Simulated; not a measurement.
A starting guess for TaAs:

```xyz
4
Lattice="-1.7243 1.7243 5.8377 1.7243 -1.7243 5.8377 1.7243 1.7243 -5.8377" Properties=species:S:1:pos:R:3 pbc="T T T"
Ta     0.0000     0.0000     5.8377
Ta     1.7243     0.0000     2.9189
As     0.0000     0.0000    10.6947
As     0.0000     1.7243     1.9381
```

### Question
What pressure and largest force component does plane-wave PAW PBEsol find here?

### Answer
-3.5 GPa and 0.26 eV/Å.

### Question
Cell and atoms are relaxed under the start's symmetry. What changes?

### Answer
The volume shrinks by 1.9 % and the energy changes by -5 meV/atom; space group I4_1md. Structure at the end of this first relaxation, on a 10×10×10 k-mesh:
```xyz
4
Lattice="-1.7138 1.7138 5.7972 1.7138 -1.7138 5.7972 1.7138 1.7138 -5.7972" Properties=species:S:1:pos:R:3 pbc="T T T"
Ta     0.0000     0.0000     5.7858
Ta     1.7138     0.0000     2.8872
As     0.0000     0.0000    10.6319
As     0.0000     1.7138     1.9361
```

Symmetry was held in the PBEsol relaxation. The run is not spin-polarised. Scalar-relativistic: spin–orbit coupling is off unless named, which matters more the heavier the elements.

Potentials: the later of the program's two PAW sets.
